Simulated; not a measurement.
ZnS:
```cif
data_S2Zn2
_chemical_formula_sum 'Zn2 S2'
_space_group_name_H-M_alt 'P63/mmc'
_space_group_IT_number 194
_space_group_name_Hall '-P 6c 2c'
_cell_length_a 3.59018
_cell_length_b 3.59018
_cell_length_c 5.88004
_cell_angle_alpha 90.000
_cell_angle_beta 90.000
_cell_angle_gamma 120.000
loop_
_atom_site_label
_atom_site_type_symbol
_atom_site_symmetry_multiplicity
_atom_site_Wyckoff_symbol
_atom_site_fract_x
_atom_site_fract_y
_atom_site_fract_z
_atom_site_occupancy
Zn1 Zn 2 a 0.00000 0.00000 0.00000 1
S1 S 2 c 0.33333 0.66667 0.25000 1
```

Relaxed at zero pressure with DFT-r²SCAN with PAW potentials.

The volume is lowered by 9 % and shape and atoms relax at that volume. What pressure results, and how do the axes share the change?

11.3 GPa; a -3.2 %, b -3.2 %, c -2.8 %; the energy rises by 48 meV/atom.

The gap sampled on the k-mesh is 0.82 eV before. And after?

0.72 eV.

Give the new structure.


Space group P6₃/mmc (No. 194); a = b = 3.474 Å, c = 5.716 Å, α = β = 90.00°, γ = 120.00°

```csv
atom,site,symmetry,x,y,z
Zn,2a,-3m.,0.0000,0.0000,0.0000
S,2c,-6m2,0.3333,0.6667,0.2500
```

The phase is kept; no other phase was compared at this pressure.

Space group P6_3/mmc (NiAs type). The start of the workflow was typed in or built on a structure type; neither database checked (COD, Materials Project) lists it. It is not the phase usual at ambient conditions (space group No. 186, 216). Symmetry was held in the r²SCAN relaxation; whether a distortion lowers the energy is not shown.

Potentials: the earlier of the program's two PAW sets. The files were generated under PBE; for other functionals the program regenerates the frozen cores, and for LDA and PBEsol the local potential too.
